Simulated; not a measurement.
## SrMn₂As₂

Level of theory: DFT, r²SCAN, scalar-relativistic, collinear spin; plane waves to 500 eV with PAW datasets, Γ-centred 8×8×4 mesh, 0.05 eV Gaussian smearing; PAW files: the program's generated set soft_2.

```yaml
crystal:
  lattice:
    - [4.29344, 0.00000, 0.00000]
    - [-2.14672, 3.71822, 0.00000]
    - [0.00000, 0.00000, 7.27479]
  atoms:
    - { symbol: As, position: [0.66667, 0.33333, 0.72917] }
    - { symbol: As, position: [0.33333, 0.66667, 0.27083] }
    - { symbol: Mn, position: [0.66667, 0.33333, 0.38335] }
    - { symbol: Mn, position: [0.33333, 0.66667, 0.61665] }
    - { symbol: Sr, position: [0.00000, 0.00000, 0.00000] }
```

The chain of runs began from a structure of the Materials Project database, expanded in volume; all values here are this work's own. Such entries can be computed or ordered models and not known phases.

Magnetic state: antiferromagnetic, site spin moments Mn 4.07, -4.07 μB.

The run above is the reference. The same cell was run again with other input settings; several of them aren't fit for production, so the rows show the settings' effect and aren't properties of the material.

| keys changed | outcome | ΔE (meV/atom) | P (GPa) | gap on the mesh (eV) | cell moment (μB) | largest force component (eV/Å) | SCF iterations | rough core-seconds | new warnings |
| --- | --- | --- | --- | --- | --- | --- | --- | --- | --- |
| none (reference) | converged | 0.0 | 0.0 | 0.41 | 0.00 | 0.008 | – | – | – |
| crystal.symmetry: {"detect": false} | converged | 0.0 | 0.0 | 0.41 | 0.00 | 0.008 | 17 | 700 | – |
| scf.lower_state_search: "light" | converged | 0.0 | 0.0 | 0.41 | 0.00 | 0.008 | 17 | 160 | – |

These changes also left energy (to 0.1 meV/atom), pressure, gap, moment and forces as in the reference: scf.lower_state_search: "standard".

ΔE is the energy with the smearing extrapolated to zero. It is left out where the change alters the Hamiltonian or the spin treatment. The varied runs start from atomic densities (corrected by the program's trained start where that serves), with the default search for lower states unless a row changes it, while the reference went on from a saved state, so a magnet may end in another state whatever the setting.

Q: What happens with these changes: basis.ecutwfc: 500 → "300 eV"; kpoints.mp_grid.grid: [8, 8, 4] → [4, 4, 2]; accuracy: "medium"?

A: outcome converged, ΔE (meV/atom) 91.2, P (GPa) 0.3, gap on the mesh (eV) 0.42, cell moment (μB) 0.00, largest force component (eV/Å) 0.042, SCF iterations 15, rough core-seconds 22, new warnings cutoff below recommended.

1 further run (cut off, refused for memory, with changed atoms or starts, or in doubt) is left out.

Of the reference: The run wasn't fully tested for a lower electronic state. Site moments are of spin, integrated over atomic spheres.

Hardware used for the timed runs behind this: 4 threads of Arm Neoverse V1. The hosts were shared with other jobs. The program was a development build.
